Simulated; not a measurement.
Nb₂AlB₂:
```cif
data_Al2B4Nb4
_chemical_formula_sum 'Al2 Nb4 B4'
_space_group_name_H-M_alt 'Cmmm'
_space_group_IT_number 65
_space_group_name_Hall '-C 2 2'
_cell_length_a 3.14538
_cell_length_b 11.62014
_cell_length_c 3.31058
_cell_angle_alpha 90.000
_cell_angle_beta 90.000
_cell_angle_gamma 90.000
loop_
_atom_site_label
_atom_site_type_symbol
_atom_site_symmetry_multiplicity
_atom_site_Wyckoff_symbol
_atom_site_fract_x
_atom_site_fract_y
_atom_site_fract_z
_atom_site_occupancy
Al1 Al 2 a 0.00000 0.00000 0.00000 1
Nb1 Nb 4 j 0.50000 0.14200 0.50000 1
B1 B 4 i 0.00000 0.21042 0.00000 1
```
(The calculation used a cell of 5 atoms; values per cell refer to that cell.)

Relaxed at zero pressure with plane-wave PAW r²SCAN.

Question: The volume is lowered by 6 % and shape and atoms relax at that volume. What pressure results, and how do the axes share the change?

Answer: 14.4 GPa; a -1.6 %, b -2.8 %, c -1.7 %; the energy rises by 31 meV/atom.

Question: Give the new structure.

Answer: 
Space group Cmmm (No. 65); a = 3.0937 Å, b = 11.3004 Å, c = 3.2535 Å, α = 90.00°, β = 90.00°, γ = 90.00°

| atom | site | symmetry | x | y | z |
|---|---|---|---|---|---|
| Al | 2a | mmm | 0.0000 | 0.0000 | 0.0000 |
| Nb | 4j | m2m | 0.5000 | 0.1398 | 0.5000 |
| B | 4i | m2m | 0.0000 | 0.2090 | 0.0000 |

The phase is kept; no other phase was compared at this pressure.

The start of the workflow was typed in or built on a structure type; neither database checked (COD, Materials Project) lists it. Its standing as an ambient phase is unchecked. Symmetry was held in the r²SCAN relaxation; its stability against distortions is not shown here. No spin polarisation was allowed.

Potentials: the earlier of the program's two PAW sets. The files were generated under PBE; for other functionals the program regenerates the frozen cores, and for LDA and PBEsol the local potential too.
